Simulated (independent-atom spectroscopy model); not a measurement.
X-ray reflectivity of Al / In / BaTiO₃ / InP

Model calculation of the specular X-ray reflectivity by Parratt recursion with Névot-Croce roughness and Henke factors; no beam divergence or background; θ is the grazing angle of incidence, not 2θ. Photon energy 8047.8 eV; layers from the top.

| layer | density (g/cm³) | thickness (nm) | roughness of its top (nm) |
| --- | --- | --- | --- |
| Al | 2.55 | 4.5 | 0.81 |
| In | 6.92 | 2.96 | 0.22 |
| BaTiO₃ | 5.24 | 13.9 | 0.88 |
| InP | 4.81 | substrate | 0.94 |

```
θ (°)  log₁₀ R
  0.1    -0.01
 0.15    -0.02
  0.2    -0.04
 0.25    -0.07
  0.3    -0.23
 0.35    -0.76
  0.4    -1.30
 0.45    -1.64
  0.5    -2.00
 0.55    -2.41
  0.6    -2.70
 0.65    -2.75
  0.7    -2.68
 0.75    -2.66
  0.8    -2.71
 0.85    -2.80
  0.9    -2.87
 0.95    -2.94
    1    -3.06
 1.05    -3.22
  1.1    -3.40
 1.15    -3.55
  1.2    -3.70
 1.25    -3.87
  1.3    -4.06
 1.35    -4.23
  1.4    -4.35
 1.45    -4.43
  1.5    -4.48
 1.55    -4.53
  1.6    -4.56
 1.65    -4.56
  1.7    -4.56
 1.75    -4.57
  1.8    -4.59
 1.85    -4.63
  1.9    -4.67
 1.95    -4.71
    2    -4.77
 2.05    -4.83
  2.1    -4.89
 2.15    -4.95
  2.2    -5.01
 2.25    -5.07
  2.3    -5.13
 2.35    -5.19
  2.4    -5.24
 2.45    -5.29
  2.5    -5.33
 2.55    -5.37
  2.6    -5.42
 2.65    -5.46
  2.7    -5.50
 2.75    -5.54
  2.8    -5.59
 2.85    -5.63
  2.9    -5.67
 2.95    -5.71
    3    -5.75
 3.05    -5.80
```

The reflectivity stays below one half from 0.35° on. Away from its ends the grid shows 1 minimum deeper than 0.02 in log₁₀ R, and log₁₀ R is -5.8 at 3.05°.
